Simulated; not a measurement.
Given:

SnS:
```xyz
4
Lattice="2.0590 -5.9182 0.0000 2.0590 5.9182 0.0000 0.0000 0.0000 4.1178" Properties=species:S:1:pos:R:3 pbc="T T T"
Sn     2.0590    -4.3975     3.0884
Sn     2.0590     4.3975     1.0295
S      2.0590    -1.7972     3.0884
S      2.0590     1.7972     1.0295
```

This is the PBE-relaxed structure. Tensor components refer to the Cartesian frame of this cell.

Problem. All from plane-wave PAW PBE, unless another level is named. Estimate the smallest direct gap on the standard path.

Solution. 0.76 eV.

Problem. And the conduction-band minimum?

Solution. at Y (k = 0.500, 0.500, 0.000).

Problem. Next, the weight of the conduction-edge state by species (Voronoi cells)?

Solution. Sn 68 %, S 32 %.

Space group Cmcm. The first step of the workflow began from a Materials Project structure, measured or hypothetical; the Crystallography Open Database files this formula in space group No. 63, but the cells were not matched. It is not the phase usual at ambient conditions (space group No. 62). The PBE relaxation kept the symmetry of its start; its stability against distortions is not shown here. A crystal of weakly bound layers computed without a dispersion correction: the cell and the soft elastic constants depend strongly on that. Spin–orbit coupling is left out wherever it is not named.

Potentials: the later of the program's two PAW sets.
